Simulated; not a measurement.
SnSe in space group Cmcm (No. 63; Sn on 4c, Se on 4c) at seven volumes, plane-wave PAW PBE, shape and atoms relaxed at each. One row is withheld.

| V (Å³/atom) | P (GPa) |
|---|---|
| 25.230 | 3.53 |
| 26.062 | 2.01 |
| 26.893 | 0.84 |
| 27.725 | 0.00 |
| 28.557 | -0.58 |
| 29.389 | ? |
| 30.220 | -0.98 |

Question: Fit the shown pressures and predict the withheld one.

Answer: P = (3/2)B₀(x^(7/2) − x^(5/2))[1 + (3/4)(B′ − 4)(x − 1)] with x = (V₀/V)^(2/3). Least squares on the six rows gives V₀ = 27.738 Å³/atom, B₀ = 21.8 GPa, B′ = 12.67. At V = 29.389, x = 0.9622 and P = -0.85 GPa. The run itself gave -0.89 GPa.

This is a known high-temperature phase of the composition, computed here at zero pressure and temperature. The cell was relaxed with PBE under the symmetry of its start; its stability against distortions is not shown here. A crystal of weakly bound layers computed without a dispersion correction: the cell and the soft elastic constants depend strongly on that. Scalar-relativistic: spin–orbit coupling is off unless named, which matters more the heavier the elements.

Potentials: the later of the program's two PAW sets.
